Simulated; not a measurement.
Data:

AlB₂:
```cif
data_AlB2
_chemical_formula_sum 'Al1 B2'
_space_group_name_H-M_alt 'P6/mmm'
_space_group_IT_number 191
_space_group_name_Hall '-P 6 2'
_cell_length_a 2.99786
_cell_length_b 2.99786
_cell_length_c 3.26382
_cell_angle_alpha 90.000
_cell_angle_beta 90.000
_cell_angle_gamma 120.000
loop_
_atom_site_label
_atom_site_type_symbol
_atom_site_symmetry_multiplicity
_atom_site_Wyckoff_symbol
_atom_site_fract_x
_atom_site_fract_y
_atom_site_fract_z
_atom_site_occupancy
Al1 Al 1 a 0.00000 0.00000 0.00000 1
B1 B 2 d 0.33333 0.66667 0.50000 1
```

This is the PBEsol-relaxed structure.

### Question
All from the unnamed program at the PBEsol level (PAW), unless another level is named. Estimate the electronic character.

### Answer
metallic (no gap).

### Question
Predict the formation energy from the elements (no fitted shifts).

### Answer
-0.068 eV/atom.

### Question
And the density of states at the Fermi level?

### Answer
0.12 states/eV per atom (mean over ±0.08 eV).

The cell was relaxed with PBEsol under the symmetry of its start; of distortions, only those at the zone centre were tested. The references are the lowest solids computed at this level, not always the standard phases.

Potentials: the later of the program's two PAW sets.
